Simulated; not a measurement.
Relaxed-ion elastic tensor of LiBeSb in space group P6_3mc (No. 186; Li on 2a, Be on 2b, Sb on 2b) in GPa (Voigt order), r²SCAN (plane waves, PAW); density 4.50 g/cm³, 16.92 Å³ per atom.

```
 133  30.6  17.6   0.0   0.0   0.0
30.6   133  17.6   0.0   0.0   0.0
17.6  17.6   127   0.0   0.0   0.0
 0.0   0.0   0.0  47.0   0.0   0.0
 0.0   0.0   0.0   0.0  47.0   0.0
 0.0   0.0   0.0   0.0   0.0  51.2
```

### Question
Is the crystal mechanically stable?

### Answer
Yes: the smallest eigenvalue of C is 47.0 GPa.

### Question
Work out the Voigt, Reuss and Hill averages.

### Answer
K_V = 58.3, K_R = 58.0, K_H = 58.2; G_V = 50.8, G_R = 50.5, G_H = 50.7 GPa.

### Question
Give Young's modulus, Poisson's ratio, Pugh's ratio and the universal anisotropy index.

### Answer
E = 9KG/(3K + G) = 118 GPa; ν = 0.16; K/G = 1.15 (brittle by the Pugh limit of 1.75); A_U = 5G_V/G_R + K_V/K_R − 6 = 0.04.

### Question
Estimate the sound speeds and the Debye temperature.

### Answer
v_l = √((K + 4G/3)/ρ) = 5280 m/s, v_t = √(G/ρ) = 3350 m/s, mean 3690 m/s; Θ = (h/k)(3n/4πV)^(1/3) v_m = 428 K.

### Question
How much does each axis shrink under pressure?

### Answer
Linear compressibilities β_i = Σ_j S_ij (j = 1 to 3): x 5.4, y 5.4, z 6.4 per TPa.

The workflow started from a Materials Project entry (that database holds measured and hypothetical structures alike); the Crystallography Open Database files this formula in space group No. 186, but the cells were not matched. Its standing as an ambient phase is unchecked. The cell was relaxed with r²SCAN under the symmetry of its start; of distortions, only those at the zone centre were tested. Scalar-relativistic: spin–orbit coupling is off unless named, which matters more the heavier the elements.

Potentials: the later of the program's two PAW sets.
